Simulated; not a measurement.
In PBE in a plane-wave PAW code, BaSi in the orthorhombic phase (Cmcm; Ba on 4c, Si on 4c) relaxes to a = 5.028 Å, b = 12.118 Å, c = 4.143 Å. Against the elements it lies at -0.45 eV/atom, with no fitted shifts.

Electronic character: metallic (no gap).

The workflow started from a Materials Project entry (that database holds measured and hypothetical structures alike); the Crystallography Open Database files this formula in space group No. 63, but the cells were not matched. Whether it is the stable phase at ambient conditions was not checked. Symmetry was held in the PBE relaxation; whether a distortion lowers the energy is not shown. The references are the lowest solids computed at this level, not always the standard phases. Spin–orbit coupling is left out wherever it is not named.

Potentials: the later of the program's two PAW sets.
